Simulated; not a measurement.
# AcAs, relaxed from a CuPt-type start to space group Fm-3m (read at 0.02 Å)

The computed numbers are results of r²SCAN, scalar-relativistic (no spin polarisation) in a plane-wave PAW code at 600 eV, 10×10×10 k-mesh, Gaussian smearing of 0.05 eV. The datasets are the program's generated set soft_2.

```
CELL_PARAMETERS angstrom
2.27668 1.31444 3.72029
-2.27668 1.31444 3.72029
0.00000 -2.62889 3.72029
ATOMIC_POSITIONS crystal
Ac 0.50000 0.50000 0.50000
As 0.00000 0.00000 0.00000
```

The structure was built from a prototype; whether the compound forms in it isn't claimed.

Cell and atoms are those of this level's equilibrium.

Elastic constants come from the stress of slightly strained cells with relaxed atoms, in GPa, Voigt order xx, yy, zz, yz, xz, xy in the Cartesian frame of the vectors above. The crystal is cubic, but these axes aren't its cube axes, so the tensor shows more than three constants.

```
116  33  43 -15   0   0
 33 116  43  15   0   0
 43  43 105   0   0   0
-15  15   0  52   0   0
  0   0   0   0  52 -15
  0   0   0   0 -15  41
```

**Question.** Is the crystal mechanically stable, and what are its polycrystalline moduli?

**Answer.** Stable against homogeneous strain: the smallest eigenvalue of the tensor is 31 GPa. Hill averages: K = 64 GPa, G = 41 GPa, E = 102 GPa, ν = 0.24.

The equation of state, an independent route, gives B0 = 64 GPa, against 64 GPa here.

Scalar-relativistic only: spin–orbit splittings of the heavy atoms' levels are missing.

Wall-clock times with 2 atoms in the input, where recorded: r2SCAN fixed-volume relaxation (5 runs), 41 to 46 s each; r2SCAN single point, 58 s; r2SCAN elastic-constant run, 3.9 min. They ran on 2 threads (processor not recorded). Each time covers all that its run computed. The program was a development build.
